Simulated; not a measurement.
Al2HgSe4:
```
Al2HgSe4
1.0
   -2.86485     2.86485     5.38746
    2.86485    -2.86485     5.38746
    2.86485     2.86485    -5.38746
Al Hg Se
2 1 4
Cartesian
  2.86485   0.00000   2.69373
  0.00000   0.00000   5.38746
  0.00000   0.00000   0.00000
  4.14129   1.49412  -1.50973
  1.49412   1.58840   1.50973
 -1.27645   1.37072   3.87772
  1.37072   1.27645   6.89719
```

Relaxed with PBEsol. Special points in fractions of this cell's reciprocal vectors: Γ (0.000, 0.000, 0.000); X (0.000, 0.000, 0.500); P (0.250, 0.250, 0.250); N (0.000, 0.500, 0.000); M (0.500, 0.500, -0.500); S (0.321, 0.679, -0.321); S0 (-0.321, 0.321, 0.321); R (-0.141, 0.141, 0.500); G (0.500, 0.500, -0.141).

Question: List the band energies nearest the valence-band maximum at these points for PBEsol with spin–orbit coupling in a plane-wave PAW code.

Answer: In eV from the valence-band maximum; about four levels below and three above (degenerate sets whole), none deeper than 8.9 eV; points with the same levels are listed once.

| k | below | above |
|---|---|---|
| Γ | -0.12 -0.12 0.00 0.00 | 1.35 1.35 2.94 2.94 |
| X | -0.39 -0.39 -0.33 -0.33 | 1.85 1.85 3.21 3.21 |
| P | -0.62 -0.57 -0.53 -0.53 | 2.19 2.20 3.47 3.47 |
| N | -0.88 -0.88 -0.37 -0.37 | 3.31 3.31 4.01 4.01 |
| M | -0.83 -0.83 -0.73 -0.73 | 2.13 2.13 2.79 2.79 |
| S | -0.61 -0.53 -0.40 -0.32 | 3.04 3.06 3.30 |
| R | -0.70 -0.62 -0.37 -0.36 | 2.22 2.23 3.43 |

Space group I-4. The workflow started from a Materials Project entry (that database holds measured and hypothetical structures alike); the Crystallography Open Database files this formula in space group No. 82, but the cells were not matched. Whether it is the stable phase at ambient conditions was not checked. The PBEsol relaxation kept the symmetry of its start; its stability against distortions is not shown here.

Potentials: the later of the program's two PAW sets.
